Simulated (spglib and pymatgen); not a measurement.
ZnSnO3 in R-3

Space group R-3, hexagonal axes (No. 148); a = b = 5.3790 Å, c = 14.2947 Å, α = β = 90.00°, γ = 120.00°

```
atom  site  symmetry       x       y       z
----  ----  --------  ------  ------  ------
Zn      6c        3.  0.0000  0.0000  0.3655
Sn      6c        3.  0.0000  0.0000  0.1500
O      18f         1  0.3061  0.0080  0.2481
```

Task: Expand the sites to the full conventional cell.

Result: 30 atoms, in fractional coordinates:

| atom | x | y | z |
|---|---|---|---|
| Zn | 0.0000 | 0.0000 | 0.3655 |
| Zn | 0.0000 | 0.0000 | 0.6345 |
| Zn | 0.3333 | 0.6667 | 0.0322 |
| Zn | 0.3333 | 0.6667 | 0.3012 |
| Zn | 0.6667 | 0.3333 | 0.6988 |
| Zn | 0.6667 | 0.3333 | 0.9678 |
| Sn | 0.0000 | 0.0000 | 0.1500 |
| Sn | 0.0000 | 0.0000 | 0.8500 |
| Sn | 0.3333 | 0.6667 | 0.5167 |
| Sn | 0.3333 | 0.6667 | 0.8167 |
| Sn | 0.6667 | 0.3333 | 0.1833 |
| Sn | 0.6667 | 0.3333 | 0.4833 |
| O | 0.0080 | 0.7019 | 0.7519 |
| O | 0.0272 | 0.6587 | 0.4186 |
| O | 0.0352 | 0.3606 | 0.9148 |
| O | 0.2981 | 0.3061 | 0.7519 |
| O | 0.3061 | 0.0080 | 0.2481 |
| O | 0.3253 | 0.9648 | 0.9148 |
| O | 0.3413 | 0.3686 | 0.4186 |
| O | 0.3606 | 0.3253 | 0.0852 |
| O | 0.3686 | 0.0272 | 0.5814 |
| O | 0.6314 | 0.9728 | 0.4186 |
| O | 0.6394 | 0.6747 | 0.9148 |
| O | 0.6587 | 0.6314 | 0.5814 |
| O | 0.6747 | 0.0352 | 0.0852 |
| O | 0.6939 | 0.9920 | 0.7519 |
| O | 0.7019 | 0.6939 | 0.2481 |
| O | 0.9648 | 0.6394 | 0.0852 |
| O | 0.9728 | 0.3413 | 0.5814 |
| O | 0.9920 | 0.2981 | 0.2481 |

Structure: Materials Project mp-14628, relaxed with DFT. Analysis: spglib and pymatgen, 0.01 Å.
